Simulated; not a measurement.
A starting guess for LaSi$_{2}$Ni$_{2}$:

```yaml
crystal:
  lattice:
    - [-2.05150, 2.05150, 4.84900]
    - [2.05150, -2.05150, 4.84900]
    - [2.05150, 2.05150, -4.84900]
  atoms:
    - { symbol: Ni, position: [0.75000, 0.25000, 0.50000] }
    - { symbol: Ni, position: [0.25000, 0.75000, 0.50000] }
    - { symbol: La, position: [0.00000, 0.00000, 0.00000] }
    - { symbol: Si, position: [0.37500, 0.37500, 0.00000] }
    - { symbol: Si, position: [0.62500, 0.62500, 0.00000] }
```

Spin-polarised; directions of the starting spins, atom by atom: ↑ ↑ 0 0 0.

**Question.** What pressure and largest force component does plane-wave PAW r²SCAN find here?

**Answer.** -1.5 GPa and 1.01 eV/Å.

**Question.** Cell and atoms are relaxed under the start's symmetry. What changes?

**Answer.** The volume shrinks by 0.2 % and the energy changes by -19 meV/atom; space group I4/mmm. Structure at the end of this first relaxation, on a coarse k-mesh:
```yaml
crystal:
  lattice:
    - [-2.04582, 2.04582, 4.86665]
    - [2.04582, -2.04582, 4.86665]
    - [2.04582, 2.04582, -4.86665]
  atoms:
    - { symbol: Ni, position: [0.75000, 0.25000, 0.50000] }
    - { symbol: Ni, position: [0.25000, 0.75000, 0.50000] }
    - { symbol: La, position: [0.00000, 0.00000, 0.00000] }
    - { symbol: Si, position: [0.36440, 0.36440, 0.00000] }
    - { symbol: Si, position: [0.63560, 0.63560, 0.00000] }
```

The workflow started from an entry of the Crystallography Open Database (COD). Whether it is the stable phase at ambient conditions was not checked. Symmetry was held in the r²SCAN relaxation; whether a distortion lowers the energy is not shown. The relaxation began with 2 μB on each Ni and ended with a weak ferromagnetic moment of 0.26 μB per cell; other magnetic states were not compared. Scalar-relativistic: spin–orbit coupling is off unless named, which matters more the heavier the elements.

Potentials: the later of the program's two PAW sets.
